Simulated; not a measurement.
A distorted cell of Ga(MoS₂)₄ (space group F-43m):

```
CELL_PARAMETERS angstrom
      0.00000     4.60760     4.60760
      4.60760     0.00000     4.60760
      4.60760     4.60760     0.00000
ATOMIC_POSITIONS crystal
  Ga 0.75000 0.75000 0.75000
  Mo 0.56254 0.14582 0.14582
  Mo 0.14582 0.14582 0.14582
  Mo 0.14582 0.14582 0.56254
  Mo 0.14582 0.56254 0.14582
  S  0.39093 0.82720 0.39093
  S  0.88572 0.88572 0.88572
  S  0.88572 0.88572 0.34283
  S  0.34283 0.88572 0.88572
  S  0.88572 0.34283 0.88572
  S  0.39093 0.39093 0.82720
  S  0.82720 0.39093 0.39093
  S  0.39093 0.39093 0.39093
```

Computed with PBEsol (plane waves to 420 eV, PAW, scalar-relativistic). k mesh 7×7×7 (Γ-centred), Fermi-Dirac smearing 0.05 eV. E stands for the smeared free energy. Stress and pressure are positive under compression. Ga(MoS2)4 is run without spin polarisation. Ga(MoS2)4 was relaxed with its symmetry unable to fall. The relaxation of Ga(MoS2)4 began in R3m and ended in this group.

Task: Give the stress tensor in GPa and the pressure.

Result: 
```
   21.1      0.0      0.0
    0.0     21.1      0.0
    0.0      0.0     21.1
```
The pressure, a third of the trace, is 21.1 GPa.

Task: It is the relaxed cell scaled evenly to V/V₀ = 0.867, atoms relaxed where free. What is its energy relative to the relaxed cell?

Result: 133 meV/atom.

(Under strain, the slope of the energy per volume gives the stress and its curvature an elastic modulus.)
